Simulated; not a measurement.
CdSiN2 in space group R-3m (No. 166; Cd on 3a, Si on 3b, N on 6c) under volume change, plane-wave PAW PBE, shape and atoms relaxed at each volume.

```tsv
V (Å³/atom)	E − E(relaxed) (meV/atom)	P (GPa)	gap on the k-mesh (eV)
9.319	60.8	23.15	1.80
9.626	25.4	14.05	1.52
9.933	6.0	6.41	1.25
10.241	0.0	0.01	0.99
10.548	5.3	-5.34	0.74
10.855	19.9	-9.78	0.50
11.162	42.3	-13.43	0.26
```

Task: What does a third-order Birch–Murnaghan fit give for V₀, B₀ and B′?

Result: V₀ = 10.24 Å³/atom, B₀ = 194 GPa, B′ = 5.0.

Task: How does the gap respond to pressure near equilibrium?

Result: dE_g/d ln V ≈ -8.5 eV, so dE_g/dP = −(dE_g/d ln V)/B₀ ≈ 44 meV/GPa (for the gap sampled on this mesh).

The start of the workflow was typed in or built on a structure type; neither database checked (COD, Materials Project) lists it. Whether it is the stable phase at ambient conditions was not checked. Symmetry was held in the PBE relaxation; its stability against distortions is not shown here. Scalar-relativistic: spin–orbit coupling is off unless named, which matters more the heavier the elements.

Potentials: the earlier of the program's two PAW sets.
